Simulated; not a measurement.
Input and command of a plane-wave DFT calculation:

```yaml
crystal:
  lattice:
    - [6.2826120659, 0.0, 0.0]
    - [-3.141306033, 5.4409016512, 0.0]
    - [0.0, 0.0, 3.0830757186]
  atoms:
    - { symbol: Li, position: [0.3333333333, 0.6666666667, 0.5] }
    - { symbol: Li, position: [0.6666666667, 0.3333333333, 0.5] }
    - { symbol: Nb, position: [0.0, 0.0, 0.0] }
    - { symbol: F, position: [0.5996, 0.0, 0.0] }
    - { symbol: F, position: [0.4004, 0.4004, 0.0] }
    - { symbol: F, position: [0.0, 0.5996, 0.0] }
    - { symbol: F, position: [0.2418, 0.0, 0.5] }
    - { symbol: F, position: [0.7582, 0.7582, 0.5] }
    - { symbol: F, position: [0.0, 0.2418, 0.5] }
basis:
  ecutwfc: 420
kpoints:
  mp_grid: { grid: [3, 3, 6] }
hamiltonian:
  xc: pbe
scf:
  occupations: { method: gaussian, width: 0.1 }
  lower_state_search: "off"
output:
  forces: true
  stress: true
  eigenvalues: true
```

```bash
dft run input.yaml --threads 1 --pin off --max-ram 2560MiB --backend cpu --events-out ev --progress --plain --runs-dir out
```

Processor: Arm Neoverse V2, 1 thread, on a host shared with other jobs.

Problem. Estimate time, memory and problem size.

Solution. About 5.1 s on 1 thread of Arm Neoverse V2, with other jobs on the host, peak memory 0.32 GiB. It solves 40 bands at 12 k points (the mesh reduced by symmetry) with about 2075 plane waves, in 8 SCF iterations.
